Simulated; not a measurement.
Here is the system:

SiBCN:
Space group R3m, hexagonal axes (No. 160); a = 2.8303 Å, b = 2.8303 Å, c = 13.9258 Å, α = 90.00°, β = 90.00°, γ = 120.00°

```
atom  site  symmetry       x       y       z
----  ----  --------  ------  ------  ------
B       3a        3m  0.0000  0.0000  0.9943
N       3a        3m  0.0000  0.0000  0.1187
Si      3a        3m  0.0000  0.0000  0.5042
C       3a        3m  0.0000  0.0000  0.6328
```
(The calculation used a cell of 4 atoms; values per cell refer to that cell.)

This is the PBEsol-relaxed structure.

Task: All from PBEsol (plane waves, PAW), unless another level is named. Give the electron effective mass.

Result: 0.26, 0.31, 0.61 mₑ (principal values).

Task: Next, the formation energy from the elements (no fitted shifts)?

Result: -0.45 eV/atom.

Task: What about the conduction-band minimum?

Result: at F (3 equivalent valleys).

Task: What about the valence-band maximum?

Result: at Γ.

The start of the workflow was typed in or built on a structure type; neither database checked (COD, Materials Project) lists it. Whether it is the stable phase at ambient conditions was not checked. The cell was relaxed with PBEsol under the symmetry of its start; of distortions, only those at the zone centre were tested. The volume moved by -19 % from the start of the relaxation. The references are the lowest solids computed at this level, not always the standard phases (solids in place of the gases).

Potentials: the earlier of the program's two PAW sets. The files were generated under PBE; for other functionals the program regenerates the frozen cores, and for LDA and PBEsol the local potential too.

Edges and masses are those of Kohn–Sham bands, whose gap is no quasiparticle gap.
